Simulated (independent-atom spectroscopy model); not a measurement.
X-ray reflectivity of Ni / Sn / LiNbO₃ / WSe₂ / SiC

Model calculation of the specular X-ray reflectivity by Parratt recursion with Névot-Croce roughness and Henke factors; no beam divergence or background; θ is the grazing angle of incidence, not 2θ. Photon energy 17479.3 eV; layers from the top.

```tsv
layer	density (g/cm³)	thickness (nm)	roughness of its top (nm)
Ni	8.14	10.1	0.49
Sn	6.88	7.89	0.85
LiNbO₃	4.48	31.5	0.68
WSe₂	9.09	4.75	0.77
SiC	3.21	substrate	0.71
```

```tsv
θ (°)	log₁₀ R
0.06	-0.01
0.07	-0.01
0.08	-0.02
0.09	-0.02
0.1	-0.02
0.11	-0.03
0.12	-0.03
0.13	-0.03
0.14	-0.05
0.15	-0.05
0.16	-0.12
0.17	-0.10
0.18	-0.19
0.19	-0.45
0.2	-0.34
0.21	-0.98
0.22	-0.76
0.23	-0.68
0.24	-1.59
0.25	-1.23
0.26	-1.08
0.27	-1.95
0.28	-1.83
0.29	-1.52
0.3	-2.47
0.31	-1.91
0.32	-1.46
0.33	-1.72
0.34	-2.51
0.35	-1.88
0.36	-1.81
0.37	-2.38
0.38	-2.80
0.39	-2.28
0.4	-2.46
0.41	-3.01
0.42	-2.63
0.43	-2.56
0.44	-2.86
0.45	-2.97
0.46	-2.96
0.47	-3.22
0.48	-3.17
0.49	-3.02
0.5	-3.21
0.51	-3.13
0.52	-2.82
0.53	-2.87
0.54	-3.26
0.55	-3.19
0.56	-2.95
0.57	-3.17
0.58	-4.06
0.59	-3.53
0.6	-3.28
0.61	-3.74
0.62	-4.19
0.63	-3.39
0.64	-3.35
0.65	-3.92
```

The reflectivity stays below one half from 0.19° on. Away from its ends the grid shows 14 minima deeper than 0.02 in log₁₀ R, and log₁₀ R is -3.9 at 0.65°. Above the critical angle this step would barely resolve the fastest fringes.
